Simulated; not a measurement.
**Relaxation of CmI (space group P6_3/mmc, from a cell of LaI), step by step**

The computed numbers are results of PBE+U (U_eff = 4 eV on Cm 5f), scalar-relativistic (collinear spin) in a plane-wave PAW code at 420 eV, Γ-centred 6×6×2 mesh, 0.05 eV Gaussian smearing. The datasets are the program's generated set soft_2.

The start was a prototype's sites filled with these elements, not a measured cell.

```yaml
crystal:
  lattice:
    - [4.1965331649, -1.0e-10, 0.0]
    - [-2.0982665824, 3.6343043286, 0.0]
    - [0.0, 0.0, 10.3727773332]
  atoms:
    - { symbol: Cm, position: [0.0, 0.0, 0.0], spin: 7.86 }
    - { symbol: Cm, position: [0.0, 0.0, 0.5], spin: 7.86 }
    - { symbol: I, position: [0.3333333333, 0.6666666667, 0.25] }
    - { symbol: I, position: [0.6666666667, 0.3333333333, 0.75] }
basis:
  ecutwfc: 420
  ecutrho_ratio: 4
kpoints:
  mp_grid: { grid: [6, 6, 2] }
hamiltonian:
  xc: pbe
  hubbard: { sites: [{ species: Cm, l: f, u_eff: 4.0 }] }
scf:
  occupations: { method: gaussian, width: 0.05 }
  lower_state_search: "off"
output:
  forces: true
  stress: true
  eigenvalues: true
  populations: true
magnetization:
  spin_polarized: true
relax:
  f_tol: 0.04
  max_steps: 40
  cell: { stress_tol: 0.4, fix: [volume] }
checkpoint:
  read: start.run
```

Launched as:
```sh
dft run input.yaml --threads 2 --pin off --max-ram 3072MiB --backend cpu --events-out ev --progress --plain --runs-dir out
```

Positions (Å) and forces (eV/Å) at the first step:

```xyz
4
Lattice="4.197 0.000 0.000 -2.098 3.634 0.000 0.000 0.000 10.373" Properties=species:S:1:pos:R:3:forces:R:3 pbc="T T T"
Cm    0.000    0.000    0.000    0.000    0.000    0.000
Cm    0.000    0.000    5.186    0.000    0.000    0.000
I     0.000    2.423    2.593    0.000    0.000    0.000
I     2.098    1.211    7.780    0.000    0.000    0.000
```

Question: Where does the relaxation end?

Answer: After 4 further evaluations the energy is 33.4 meV/atom lower and the largest force component 0.000 eV/Å; space group P6_3/mmc. The volume was held, and the pressure there is -4.9 GPa, so this isn't the equilibrium cell.
```xyz
4
Lattice="4.064 0.000 0.000 -2.032 3.520 0.000 0.000 0.000 11.058" Properties=species:S:1:pos:R:3 pbc="T T T"
Cm    0.000    0.000    0.000
Cm    0.000    0.000    5.529
I     0.000    2.347    2.764
I     2.032    1.173    8.293
```

The course:

```
step  E − E(end) (meV/atom)  largest force component (eV/Å)  P (GPa)  a (Å)  b (Å)   c (Å)  accepted
   1                  33.41                           0.000    -5.06  4.197  4.197  10.373       yes
   2                   4.36                           0.000    -4.97  4.107  4.107  10.829       yes
   3                   1.98                           0.000    -4.80  4.036  4.036  11.212       yes
   4                   0.06                           0.000    -4.88  4.064  4.064  11.058       yes
   5                   0.00                           0.000    -4.87  4.064  4.064  11.058       yes
```

Late in the path the plane-wave basis is renewed for the changed cell, which shifts energy and pressure at the same geometry (Pulay error), so rows before the renewal hold an offset.

The run read the state of its open shells from an earlier run, which isn't shown.

Step 3 in full:

```xyz
4
Lattice="4.036 0.000 0.000 -2.018 3.496 0.000 0.000 0.000 11.212" Properties=species:S:1:pos:R:3:forces:R:3 pbc="T T T"
Cm    0.000    0.000    0.000    0.000    0.000    0.000
Cm    0.000    0.000    5.606    0.000    0.000    0.000
I     0.000    2.330    2.803    0.000    0.000    0.000
I     2.018    1.165    8.409    0.000    0.000    0.000
```

Spin–orbit coupling, which matters for such heavy elements, is left out. Site moments are of spin, integrated over atomic spheres. Only parallel moments were tried, so the real magnetic order may be another. The k-mesh is coarse, so small energy differences aren't converged.

Time and hardware: the PBE+U fixed-volume relaxation behind this (4 atoms in its input) took 86 s (wall time) on 2 threads (processor not recorded). The program was a development build.
